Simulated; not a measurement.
## CmRh2 in the MoPt2-type structure

Level of theory: DFT, PBE+U (U_eff = 4 eV on Cm 5f), scalar-relativistic, collinear spin; plane waves to 420 eV with PAW datasets, Γ-centred 12×12×12 mesh, 0.05 eV Gaussian smearing. The datasets are the program's generated set soft_2.

```
Cm Rh
1.0
    -1.56534    1.92452    4.79093
     1.56534   -1.92452    4.79093
     1.56534    1.92452   -4.79093
Cm Rh
1 2
Direct
  0.00000 0.00000 0.00000
  0.69763 0.69763 0.00000
  0.30237 0.30237 0.00000
```

The cell came from substitution into a structure type; no database entry of this phase was matched, which doesn't show that none exists.

Magnetic state: ferromagnetic, site spin moments Cm 6.87; Rh -0.16 μB.

Q: Which orbitals carry the states at the Fermi level, and how many states are there?

A: Within 0.1 eV of it: Rh 4d 79 %, Cm 6d 14 % (shares among the projected shells; no valence p shell of Rh is among them; no valence p shell of Cm is among them). The density of states at the Fermi level is about 4.1 states/eV per cell, averaged over 0.3 eV.

Density of states (tetrahedra, averaged over 0.3 eV; states/eV per cell of 3 atoms; energy in eV from the Fermi level; projections on Löwdin-orthogonalised atomic orbitals, summed over sites):

| E | total | Rh 4d up | Rh 4d down | Cm 5f up | Cm 5f down | Cm 6d up |
| --- | --- | --- | --- | --- | --- | --- |
| -5.80 | 0.2 | 0.0 | 0.0 | 0.0 | 0.0 | 0.0 |
| -5.50 | 0.3 | 0.0 | 0.0 | 0.1 | 0.0 | 0.0 |
| -5.20 | 6.9 | 0.4 | 0.0 | 6.1 | 0.0 | 0.1 |
| -4.90 | 15.3 | 0.6 | 0.0 | 14.2 | 0.0 | 0.1 |
| -4.60 | 2.4 | 0.1 | 0.1 | 1.7 | 0.0 | 0.1 |
| -4.30 | 2.4 | 0.5 | 0.8 | 0.1 | 0.0 | 0.2 |
| -4.00 | 4.3 | 1.1 | 1.8 | 0.1 | 0.0 | 0.3 |
| -3.70 | 5.4 | 1.9 | 2.1 | 0.2 | 0.0 | 0.3 |
| -3.40 | 4.6 | 1.5 | 1.9 | 0.1 | 0.0 | 0.3 |
| -3.10 | 4.7 | 1.8 | 1.9 | 0.1 | 0.0 | 0.3 |
| -2.80 | 6.2 | 2.6 | 2.5 | 0.1 | 0.0 | 0.4 |
| -2.50 | 4.4 | 1.8 | 1.8 | 0.1 | 0.0 | 0.2 |
| -2.20 | 4.0 | 1.6 | 1.7 | 0.0 | 0.0 | 0.2 |
| -1.90 | 4.7 | 1.9 | 2.0 | 0.0 | 0.0 | 0.2 |
| -1.60 | 5.0 | 2.0 | 2.2 | 0.0 | 0.0 | 0.2 |
| -1.30 | 5.9 | 2.4 | 2.6 | 0.0 | 0.0 | 0.3 |
| -1.00 | 5.0 | 2.1 | 1.9 | 0.0 | 0.0 | 0.3 |
| -0.70 | 4.3 | 1.8 | 1.8 | 0.0 | 0.0 | 0.2 |
| -0.40 | 3.4 | 1.4 | 1.4 | 0.0 | 0.0 | 0.2 |
| -0.10 | 4.3 | 1.9 | 1.5 | 0.0 | 0.0 | 0.4 |
| 0.20 | 2.9 | 1.2 | 0.8 | 0.0 | 0.0 | 0.3 |
| 0.50 | 3.6 | 1.2 | 0.9 | 0.0 | 0.0 | 0.5 |
| 0.80 | 2.0 | 0.5 | 0.3 | 0.0 | 0.0 | 0.4 |
| 1.10 | 1.7 | 0.3 | 0.2 | 0.0 | 0.0 | 0.5 |
| 1.40 | 1.9 | 0.3 | 0.2 | 0.0 | 0.1 | 0.4 |
| 1.70 | 1.9 | 0.2 | 0.2 | 0.0 | 0.2 | 0.4 |
| 2.00 | 1.8 | 0.2 | 0.1 | 0.0 | 0.3 | 0.4 |
| 2.30 | 2.2 | 0.1 | 0.1 | 0.0 | 0.7 | 0.3 |
| 2.60 | 4.9 | 0.1 | 0.1 | 0.0 | 3.4 | 0.4 |
| 2.90 | 5.9 | 0.2 | 0.2 | 0.0 | 4.3 | 0.6 |
| 3.20 | 10.3 | 0.2 | 0.2 | 0.0 | 8.5 | 0.7 |
| 3.50 | 5.3 | 0.2 | 0.1 | 0.0 | 3.5 | 0.6 |
| 3.80 | 2.0 | 0.1 | 0.1 | 0.0 | 0.6 | 0.5 |
| 4.10 | 2.0 | 0.2 | 0.1 | 0.0 | 0.4 | 0.5 |
| 4.40 | 2.2 | 0.2 | 0.1 | 0.0 | 0.3 | 0.6 |
| 4.70 | 1.9 | 0.1 | 0.1 | 0.0 | 0.2 | 0.5 |
| 5.00 | 1.6 | 0.1 | 0.1 | 0.0 | 0.1 | 0.5 |

Scalar-relativistic only: spin–orbit splittings of the heavy atoms' levels are missing. The run wasn't fully tested for a lower electronic state. Site moments are of spin, integrated over atomic spheres. No antiparallel order was tried.

Run time: the run behind this (3 atoms in its input, 2 SCF iterations) needed 2.4 min of wall time on 2 threads (processor not recorded). Launch command: `dft run input.yaml --threads 2 --pin off --max-ram 2662MiB --backend cpu --events-out ev --progress --plain --runs-dir out`. The program was a development build.
